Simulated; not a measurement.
The relaxed structure here is a generated cell of Mo2C: the first start was made by placing the elements on the sites of a structure type, and the end was not matched to a known phase here, so it may be hypothetical.

A relaxed structure of Mo2C. Calculation: PBEsol (plane waves to 420 eV, PAW, scalar-relativistic).

```cif
data_CMo2
_chemical_formula_sum 'Mo2 C1'
_space_group_name_H-M_alt 'P 1'
_space_group_IT_number 1
_cell_length_a 3.70653
_cell_length_b 3.70653
_cell_length_c 3.70653
_cell_angle_alpha 117.998
_cell_angle_beta 117.998
_cell_angle_gamma 93.504
loop_
_space_group_symop_operation_xyz
  'x, y, z'
loop_
_atom_site_label
_atom_site_type_symbol
_atom_site_fract_x
_atom_site_fract_y
_atom_site_fract_z
_atom_site_occupancy
Mo1 Mo 0.75000 0.25000 0.50000 1
Mo2 Mo 0.25000 0.75000 0.50000 1
C1 C 0.00000 0.00000 0.00000 1
```

**Question.** Determine the symmetry and give the standard cell with its independent sites.

**Answer.** Space group I4/mmm (No. 139); a = b = 3.818 Å, c = 5.079 Å, α = β = γ = 90.00°

```csv
atom,site,symmetry,x,y,z
Mo,4d,-4m2,0.0000,0.5000,0.2500
C,2a,4/mmm,0.0000,0.0000,0.0000
```

**Question.** Give the shortest distances between elements (the closest pairs, up to four, under 3.6 Å).

**Answer.** C–Mo 2.29 Å; Mo–Mo 2.54 Å.

- Volume per atom = 12.34 Å³
- Band gap = no gap (metallic)
- Density of states at the Fermi level = about 0.80 states/eV/atom (0.05 eV Fermi–Dirac broadening, 17×17×17 k-mesh)

No spin polarisation in the result.

The run could not lose the symmetry of its start, so the end can be a saddle point.

All atoms sit on sites fixed by symmetry, so only the cell could relax.
